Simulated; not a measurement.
The computed numbers are results of PBEsol, scalar-relativistic (no spin polarisation) in a plane-wave PAW code at 420 eV, 10×10×6 k-mesh, Gaussian smearing of 0.05 eV; PAW files: the program's generated set soft_2.

The calculation on X2S, where X is one element, gave:

```json
{"Space group": "P-3m1 (No. 164)", "Conventional cell": "a = 3.869 Å, b = 3.869 Å, c = 6.468 Å, α = 90.00°, β = 90.00°, γ = 120.00°", "Volume": "27.95 Å³/atom", "Band gap": "zero (metallic)", "Density of states at the Fermi level": "1.2 states/(eV·atom)", "f electrons (orthogonalised atomic orbitals)": "X 0.50", "Formation energy from the elements (0 K, uncorrected)": "-0.98 eV/atom", "Bulk modulus (Birch–Murnaghan)": "71 GPa", "Pressure derivative B0′": "2.5"}
```

Sites: X on 2d, S on 1a.

Which element is X?
A. Ac
B. Ra
C. Th
D. Pa

C. X is Th, so the compound is Th2S.

The structure was built from a prototype; whether the compound forms in it isn't claimed.

The equation of state has an unusual shape (B0′ outside 2.8 to 7.5), so B0 is less sure. These numbers lack spin–orbit coupling.

Wall times with 3 atoms in the input, where recorded: PBEsol fixed-volume relaxation (4 runs), 9.4 to 11 s each; PBEsol single point, 11 s. They ran on 4 threads of Arm Neoverse V1. The times give a sense of scale, and aren't a controlled comparison. The hosts were shared, so the times are rough. The program was a development build.
